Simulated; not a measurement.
Input file for the program:

Input:
```yaml
crystal:
  lattice:
    - [-2.1620986183, 3.2240819622, 3.7719877043]
    - [2.1620986183, -3.2240819622, 3.7719877043]
    - [2.1620986183, 3.2240819622, -3.7719877043]
  atoms:
    - { symbol: Cs, position: [0.2543061975, 0.2543061975, 0.0] }
    - { symbol: Cs, position: [0.7456938025, 0.7456938025, 0.0] }
    - { symbol: O, position: [0.616091893, 0.0, 0.616091893] }
    - { symbol: O, position: [0.383908107, 0.0, 0.383908107] }
kpoints:
  mp_grid: { grid: [8, 8, 8] }
hamiltonian:
  xc: r2scan
  pseudopotentials: { kind: paw }
scf:
  occupations: { method: gaussian, width: 0.01 }
relax:
  f_tol: 0.01
  max_steps: 60
  cell: { stress_tol: 0.008 }
output: { eigenvalues: true }
```

Output (shortened):

```
Pseudopotential: Cs, paw, valence charge 9
Pseudopotential: O, paw, valence charge 6
Functional definition: r2SCAN
Crystal: 4 atoms, lattice volume = 105.175 Å³
Basis set: ecut = 500 eV, 2657 PW (Γ), exchange–correlation on 160×160×160 points (64 copies of the dense FFT grid, shifted against one another)
Bands: 19, of which v1, the nominal top of the filled ones, is band 15 counted from 1 (14 counted from 0)
Symmetry: 8 space group operations
Space group: Immm (ITA 71), of the structure as read, at distance tolerance 4.7e-5 Å
k-points: 95 of 512
SCF 1 converged in 7 iterations: F = -12508.391320 eV  dr2 = 3.60e-8
relax step   1: F+E_penalty+E_count = -12508.39131988 eV  Δ(F+E_penalty+E_count) = +0.000e0 eV  max|allowed force component| = 1.047e-2 eV/Å  Δτ_max = 0.0000 Å  P = -0.003 GPa  Ω = 105.175 Å³  (7 SCF iters, dr2 threshold 1.00e-7 eV, accepted)
Crystal: 4 atoms, lattice volume = 105.183 Å³
Basis set: ecut = 500 eV, 2665 PW (Γ), exchange–correlation on 160×160×160 points (64 copies of the dense FFT grid, shifted against one another)
SCF 2 converged in 5 iterations: F = -12508.391347 eV  dr2 = 6.39e-9
relax step   2: F+E_penalty+E_count = -12508.39134748 eV  Δ(F+E_penalty+E_count) = -2.760e-5 eV  max|allowed force component| = 5.548e-3 eV/Å  Δτ_max = 0.0018 Å  P = -0.013 GPa  Ω = 105.183 Å³  energy of the carried Pulay correction = -1.359e-6 eV  (5 SCF …
Crystal: 4 atoms, lattice volume = 105.174 Å³
SCF 3 converged in 6 iterations: F = -12508.391238 eV  dr2 = 4.41e-10
relax step   3: F+E_penalty+E_count = -12508.39123787 eV  Δ(F+E_penalty+E_count) = +1.096e-4 eV  max|allowed force component| = 1.877e-2 eV/Å  Δτ_max = 0.0040 Å  P = +0.037 GPa  Ω = 105.174 Å³  energy of the carried Pulay correction = +1.953e-7 eV  (6 SCF …
Crystal: 4 atoms, lattice volume = 105.178 Å³
SCF 4 converged in 8 iterations: F = -12508.391364 eV  dr2 = 2.65e-13
relax step   4: F+E_penalty+E_count = -12508.39136446 eV  Δ(F+E_penalty+E_count) = -1.697e-5 eV  max|allowed force component| = 2.549e-4 eV/Å  Δτ_max = 0.0007 Å  P =  0.000 GPa  Ω = 105.178 Å³  energy of the carried Pulay correction = -4.373e-7 eV  (8 SCF iters, accepted)
Crystal: 4 atoms, lattice volume = 105.178 Å³
SCF 5 converged in 6 iterations: F = -12508.391383 eV  dr2 = 7.53e-14
relax step   5: F+E_penalty+E_count = -12508.39138278 eV  Δ(F+E_penalty+E_count) = -1.833e-5 eV  max|allowed force component| = 2.573e-4 eV/Å  Δτ_max = 0.0000 Å  P =  0.000 GPa  Ω = 105.178 Å³  stress off target by 1.42e-2 GPa  SCF on the basis re-selected at …
Crystal: 4 atoms, lattice volume = 105.175 Å³
SCF 6 converged in 6 iterations: F = -12508.391380 eV  dr2 = 3.58e-11
relax step   6: F+E_penalty+E_count = -12508.39138048 eV  Δ(F+E_penalty+E_count) = +2.301e-6 eV  max|allowed force component| = 1.064e-3 eV/Å  Δτ_max = 0.0004 Å  P = +0.002 GPa  Ω = 105.175 Å³  energy of the carried Pulay correction = -6.147e-6 eV  (6 SCF …
Crystal: 4 atoms, lattice volume = 105.175 Å³
SCF 7 converged in 5 iterations: F = -12508.391388 eV  dr2 = 9.22e-13
relax step   7: F+E_penalty+E_count = -12508.39138825 eV  Δ(F+E_penalty+E_count) = -7.771e-6 eV  max|allowed force component| = 1.053e-3 eV/Å  Δτ_max = 0.0000 Å  P = +0.002 GPa  Ω = 105.175 Å³  stress off target by 5.33e-3 GPa  SCF on the basis re-selected at …
SCF converged after 5 iterations
Stability not checked: this state was not tested for a lower state beside it, because too few of the mixer's solves of this state at the end of the SCF gave a …
Free energy (F): -12508.391388 eV
Harris-Foulkes:  -12508.391388 eV  (|F-HF|=9.09e-12)
Internal energy: -12508.391388 eV  (E = F + TS)
E sigma→0 (E₀):  -12508.391388 eV
Fermi energy:    7.615868 eV
--- Per-component energies (eV) ---
  E_band       = -103.155542
  E_kinetic    = 636.408048
  E_local      = -1432.562040  (includes V_loc(G=0)·N_el)
  E_nonlocal   = 153.932995
  E_hartree    = 556.204496
  E_xc         = -473.576257
  E_vxc        = -489.774041  (∫ρ·V_xc dr)
  E_paw        = -10504.724870  (= ΣΔE_a)
  E_vpaw       = -110.921509  (= ΣTr[D̂ρ^β])
  E_aug_tail   = 0.001987  (compensation charges beyond the density's cutoff)
  E_vtau       = 27.350051  (kinetic-family band-sum trace: ∫τ·v_τ [+ j·A + Jᵃ·Aᵃ] dr)
  E_ewald      = -1444.111624
  E_core_change = 0.035877  (= ΣΔE_core)
  E_smearing   =  0.000000  (= −TS)
  E_closure    = 0.000000  (closes the sum)
  Σ components = -12508.391388   (vs F -12508.391388, Δ=0.00e0)
--- Forces (eV/Å), atoms counted from 1 ---
  atom   1  Cs     0.00000000     0.00000000    -0.00002730
  atom   2  Cs     0.00000000     0.00000000     0.00002730
  atom   3  O      0.00000000     0.00105343     0.00000000
  atom   4  O      0.00000000    -0.00105343     0.00000000
  max |Σ_I F_I| component: 3.47e-18 eV/Å
--- Stress (GPa, compression-positive) ---
        0.001680       0.000000       0.000000
        0.000000       0.005332       0.000000
        0.000000       0.000000      -0.001493
  P = ⅓ Tr σ = 0.0018 GPa (0.018 kbar)
--- Band table (eV; the first three rows and the last of 95) ---
  k-point 0: bands = ["-16.4272", "-15.7001", "-14.6187", "-8.7313", "-3.2154", "-2.9832", "-2.3312", "-2.1431", "-2.0107", "-1.7521", "1.2406", "2.5321", "2.5838", "5.8635", "6.5432", "8.8271", "9.1261", "9.8692", "11.0956"]
  k-point 1: bands = ["-16.3747", "-15.7132", "-14.6592", "-8.7296", "-3.1201", "-3.0532", "-2.4249", "-2.2153", "-1.9451", "-1.8759", "1.2536", "2.5610", "2.6783", "5.8651", "6.4623", "8.9258", "9.6130", "10.0999", "11.3268"]
  k-point 2: bands = ["-16.2341", "-15.7444", "-14.7706", "-8.7258", "-3.1974", "-3.0733", "-2.5787", "-2.3797", "-1.9717", "-1.8174", "1.2879", "2.6605", "2.8508", "5.8695", "6.2335", "9.2660", "10.2163", "10.7744", "11.1829"]
  k-point 94: bands = ["-16.0189", "-15.9715", "-14.8212", "-8.8478", "-3.2292", "-3.0446", "-2.7704", "-1.7869", "-1.6155", "-1.5793", "1.3832", "2.4254", "2.8455", "5.9408", "6.1085", "8.8984", "10.7632", "10.8772", "10.9681"]
--- Relaxed structure (5 steps of the walk, 4 accepted, 2 SCFs on fresh bases) ---
  F+E_penalty+E_count = -12508.39138825 eV   max|allowed force component| = 1.053e-3 eV/Å   (the final SCF, on the basis selected at the relaxed cell)
  cell:  # Å, volume = 105.1749 Å³
    - [-2.157134012180612, 3.2299414736122483, 3.773813081873662]
    - [2.157134012180612, -3.2299414736122483, 3.773813081873662]
    - [2.157134012180612, 3.2299414736122483, -3.773813081873662]
  atoms:
    - { symbol: Cs, position: [0.2541113220817143, 0.2541113220817143, 0.0] }
    - { symbol: Cs, position: [0.7458886779182857, 0.7458886779182857, 0.0] }
    - { symbol: O, position: [0.6158488145588314, 0.0, 0.6158488145588314] }
    - { symbol: O, position: [0.3841511854411684, 0.0, 0.3841511854411684] }
```

Cost: very roughly 3 core-minutes on shared cores.

The first step of the workflow began from a Materials Project structure, measured or hypothetical; the Crystallography Open Database copy checked does not list it. Whether it is the stable phase at ambient conditions was not checked. Symmetry was held in the r²SCAN relaxation; its stability against distortions is not shown here. Spin–orbit coupling is left out wherever it is not named.

Potentials: the later of the program's two PAW sets.

The program is a plane-wave DFT code.
